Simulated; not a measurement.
A starting guess for ZnS:

```xyz
4
Lattice="3.8227 0.0000 0.0000 -1.9113 3.3106 0.0000 0.0000 0.0000 6.2607" Properties=species:S:1:pos:R:3 pbc="T T T"
Zn     1.9113     1.1035     0.0000
Zn     0.0000     2.2070     3.1303
S      1.9113     1.1035     3.9142
S      0.0000     2.2070     0.7838
```

Q: What pressure does the unnamed program at the PBEsol level (PAW) find here?

A: -2.2 GPa.

Q: Cell and atoms are relaxed under the start's symmetry. What changes?

A: The volume shrinks by 2.9 % and the energy changes by -4 meV/atom; space group P6_3mc. Structure at the end of this first relaxation, on a coarse k-mesh:
```xyz
4
Lattice="3.7823 0.0000 0.0000 -1.8912 3.2756 0.0000 0.0000 0.0000 6.2073" Properties=species:S:1:pos:R:3 pbc="T T T"
Zn     1.8912     1.0919    -0.0020
Zn     0.0000     2.1837     3.1017
S      1.8912     1.0919     3.8828
S      0.0000     2.1837     0.7791
```

The cell was relaxed with PBEsol under the symmetry of its start.

Potentials: the later of the program's two PAW sets.
